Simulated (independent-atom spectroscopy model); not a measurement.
Electron-excited X-ray lines of Li₃TiCr₂O₆

Material: Li₃TiCr₂O₆, density 3.994 g/cm³ (from a DFT-relaxed cell). Line intensities are computed for a thin foil, without absorption or detector efficiency. Only a fixed set of main lines is modelled (Kα, Kβ; from Sc Lℓ, Lη, Lα, Lβ1-4,6,15, Lγ1-3; from Gd Mα and Mβ, which are rough), and Siegbahn partners within 80 eV are merged at their weighted mean. Lines under 0.5 % are left out.

Conditions: 120 keV beam, spectrum up to 20 keV.

Peaks as energy (keV) (assignment, relative intensity): 0.395 (Ti Lℓ, 3.0), 0.401 (Ti Lη, 1.1), 0.452 (Ti Lα1,2, 7.4), 0.458 (Ti Lβ1, 2.7), 0.500 (Cr Lℓ, 5.5), 0.510 (Cr Lη, 1.6), 0.525 (O Kα1,2, 100.0), 0.529 (Ti Lβ3,4, 1.0), 0.572 (Cr Lα1,2, 34.4), 0.581 (Cr Lβ1, 10.8), 0.652 (Cr Lβ3,4, 2.4), 4.509 (Ti Kα1,2, 31.5), 4.932 (Ti Kβ1,3, 4.1), 5.412 (Cr Kα1,2, 62.6), 5.947 (Cr Kβ1,3, 8.1).

No peak is listed for Li: its lines are not excited, lie outside the range or fall under the cut.
